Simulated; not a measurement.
According to plane-wave PAW LDA, Ca in the bcc (W type) structure (Im-3m) relaxes to a = 4.216 Å.

Electronic character: metallic (no gap).

An equation-of-state fit gives a bulk modulus of 18.8 GPa. The relaxed-ion elastic constants in GPa are C11 = 20.3, C12 = 18.4, C44 = 17.6.

This is a known high-temperature phase of the composition, computed here at zero pressure and temperature. Symmetry was held in the LDA relaxation; its stability against distortions is not shown here. As this level gives no gap, shear constants depend on the k-mesh and smearing (Fermi–Dirac, 0.1 eV here).

Potentials: the earlier of the program's two PAW sets. The files were generated under PBE; for other functionals the program regenerates the frozen cores, and for LDA and PBEsol the local potential too.
